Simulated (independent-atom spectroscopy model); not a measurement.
Calculated for a thin film: kinematic factor at the mean atomic weight, Rutherford cross section in the laboratory frame with L'Ecuyer screening, area = atoms × cross section. Energy loss, isotope splitting and nuclear resonances are left out, resolution is ideal, and atoms about as light as the ion give no peak. Conditions: 1.5 MeV ⁴He ions, scattering angle 160°.

Q: Which composition gives this spectrum?

```tsv
energy (keV)	relative intensity
840	3.3
1152	14.6
1373	100.0
```

In this model the signal per atom, relative to the largest, is 0.0328 for the peak at 840, 0.146 for the peak at 1152, 1.00 for the peak at 1373.

A. Lu₂AlCo₃
B. Lu₂Al₃Co
C. Lu₂AlCo
D. LuAlCo

A: D. Assignments: 840 Al, 1152 Co, 1373 Lu. Intensity over signal per atom gives Al 3.3/0.0328 ≈ 100, Co 14.6/0.146 ≈ 100, Lu 100.0/1.00 ≈ 100, in the ratio 1 : 1 : 1.
